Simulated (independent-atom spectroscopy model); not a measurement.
**TiB: neutron scattering length density**

Material: TiB, density 4.567 g/cm³ (from a cell in the Crystallography Open Database). Calculated from tabulated bound coherent scattering lengths (real part) and cross sections, with absorption scaled as 1/v; nuclear scattering only.

Wavelength 4 Å.

* Scattering length density: 0.904 × 10⁻⁶ Å⁻²
* Absorption coefficient: 80.6 cm⁻¹
* Incoherent coefficient: 0.214 cm⁻¹
* N × coherent cross section (no crystal structure): 0.235 cm⁻¹
* 1/e length, absorption and incoherent: 0.124 mm
* X-ray scattering length density at Cu Kα (rₑNΣf₁, Henke): 36.0 × 10⁻⁶ Å⁻²
